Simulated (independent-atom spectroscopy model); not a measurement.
Calculated for a thin film: kinematic factor at the mean atomic weight, Rutherford cross section in the laboratory frame with L'Ecuyer screening, area = atoms × cross section. Energy loss, isotope splitting and nuclear resonances are left out, resolution is ideal, and atoms about as light as the ion give no peak. Conditions: 2 MeV ⁴He ions, scattering angle 170°.

Task: Which composition gives this spectrum?

```tsv
energy (keV)	relative intensity
725	13.1
1344	22.8
1635	100.0
```

In this model the signal per atom, relative to the largest, is 0.0492 for the peak at 725, 0.342 for the peak at 1344, 1.00 for the peak at 1635.

A. Ca₂Se₃O₈
B. CaSeO₄
C. CaSeO₃
D. Ca₂Se₃O₃

Result: A. Assignments: 725 O, 1344 Ca, 1635 Se. Intensity over signal per atom gives O 13.1/0.0492 ≈ 270, Ca 22.8/0.342 ≈ 67, Se 100.0/1.00 ≈ 100, in the ratio 8 : 2 : 3.
